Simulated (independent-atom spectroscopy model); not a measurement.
## X-ray reflectivity of ZnSe / InP

Simulated: specular X-ray reflectivity by Parratt recursion with Névot-Croce roughness and Henke factors; no beam divergence or background; θ is the grazing angle of incidence, not 2θ. Photon energy 8047.8 eV; layers from the top.

```
layer  density (g/cm³)  thickness (nm)  roughness of its top (nm)
 ZnSe             4.86            2.61                       0.86
  InP             4.81       substrate                       0.26
```

(θ (°), log₁₀ R): (0.100, -0.02), (0.150, -0.03), (0.200, -0.04), (0.250, -0.08), (0.300, -0.33), (0.350, -1.00), (0.400, -1.41), (0.450, -1.73), (0.500, -2.00), (0.550, -2.25), (0.600, -2.47), (0.650, -2.68), (0.700, -2.88), (0.750, -3.07), (0.800, -3.26), (0.850, -3.44), (0.900, -3.62), (0.950, -3.80), (1.000, -3.98), (1.050, -4.16), (1.100, -4.33), (1.150, -4.50), (1.200, -4.67), (1.250, -4.83), (1.300, -4.98), (1.350, -5.13), (1.400, -5.26), (1.450, -5.39), (1.500, -5.50), (1.550, -5.61), (1.600, -5.71), (1.650, -5.81), (1.700, -5.91), (1.750, -6.00), (1.800, -6.10), (1.850, -6.20), (1.900, -6.31), (1.950, -6.42), (2.000, -6.53), (2.050, -6.65), (2.100, -6.77), (2.150, -6.90), (2.200, -7.03), (2.250, -7.16), (2.300, -7.28), (2.350, -7.41), (2.400, -7.53), (2.450, -7.64), (2.500, -7.73), (2.550, -7.82)

The reflectivity stays below one half from 0.3° on. Away from its ends the grid shows no minima deeper than 0.02 in log₁₀ R, and log₁₀ R is -7.8 at 2.55°.
